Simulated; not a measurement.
Property card for two-dimensional Yb

Yb:
```yaml
crystal:
  lattice:
    - [7.22454, 0.00000, 0.00000]
    - [0.00000, 7.22454, 0.00000]
    - [0.00000, 0.00000, 26.00000]
  atoms:
    - { symbol: Yb, position: [0.18650, 0.68650, 0.50000] }
    - { symbol: Yb, position: [0.81350, 0.31350, 0.50000] }
    - { symbol: Yb, position: [0.31350, 0.18650, 0.50000] }
    - { symbol: Yb, position: [0.68650, 0.81350, 0.50000] }
```
Free-standing layer in the xy plane with vacuum along z and no interaction between images.

Method: DFT-PBE with PAW potentials. Lattice and atoms are relaxed at this level; other levels are named.

### Structure

```json
{
 "In-plane lattice": "a = 7.225 Å",
 "distance_between_the_outermost_nuclei": "0.00 Å"
}
```

### Electronic structure

```json
{
 "electronic_character": "metallic",
 "work_function": "2.67 eV"
}
```

Space group P4/mbm. The layer was typed in or built on a layer type; whether it exists free-standing was not checked. It is flat by the symmetry kept. Symmetry was held in the PBE relaxation; whether a distortion lowers the energy is not shown. The workflow began spin-polarised and lost its moments. The 4f shell is in the valence. No Hubbard U is applied. Spin–orbit coupling is left out wherever it is not named.

Potentials: the later of the program's two PAW sets.
